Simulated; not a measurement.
hypothetical Ag (diamond)

Space group Fd-3m, origin choice 1 (No. 227); a = 6.0383 Å, b = 6.0383 Å, c = 6.0383 Å, α = 90.00°, β = 90.00°, γ = 90.00°

```
atom  site  symmetry       x       y       z
----  ----  --------  ------  ------  ------
Ag      8a      -43m  0.0000  0.0000  0.0000
```
(The calculation used a cell of 2 atoms; values per cell refer to that cell.)

Equation-of-state scan: isotropic scaling of the cell above, V₀ being its volume. Symmetry pins the atoms to their sites.

Computed with PBEsol (plane waves to 420 eV, PAW, scalar-relativistic). k mesh 13×13×13 (Γ-centred), Fermi-Dirac smearing 0.05 eV. The energy includes the smearing's −TS. Ag was placed on the diamond prototype; in this space group it isn't among the measured cells at hand, so it is a hypothetical phase, unless it forms under other conditions; the measured ambient cells at hand have space group No. 225. Ag was relaxed with its symmetry unable to fall. ΔE is measured from the relaxed starting cell. The last digit holds for this mesh only.

```tsv
V (Å³/atom)	ΔE (meV/atom)
25.869	14.8
26.282	8.0
26.694	3.4
27.107	0.8
27.520	0.0
27.933	0.8
28.346	3.0
28.758	6.6
29.171	11.3
```

### Question
What bulk modulus B₀ follows from a third-order Birch-Murnaghan fit?

### Answer
41.6 GPa.

### Question
What is the fitted pressure derivative B₀′?

### Answer
5.6.

(A scan under strain: stresses follow from slopes of the energy per volume, elastic moduli from its curvatures.)
